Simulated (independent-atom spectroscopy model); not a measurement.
Neutron scattering length density of Rb₂VAgF₆

Material: Rb₂VAgF₆, density 4.277 g/cm³ (from a DFT-relaxed cell). Calculated from tabulated bound coherent scattering lengths (real part) and cross sections, with absorption scaled as 1/v; nuclear scattering only.

Wavelength 1.54 Å.

| Item | Value |
| --- | --- |
| Scattering length density | 3.11 × 10⁻⁶ Å⁻² |
| Critical q | 0.0125 Å⁻¹ |
| Absorption coefficient | 0.344 cm⁻¹ |
| Incoherent coefficient | 0.0387 cm⁻¹ |
| N × coherent cross section (no crystal structure) | 0.239 cm⁻¹ |
| 1/e length, absorption and incoherent | 26.1 mm |
| X-ray scattering length density at Cu Kα (rₑNΣf₁, Henke) | 32.4 × 10⁻⁶ Å⁻² |
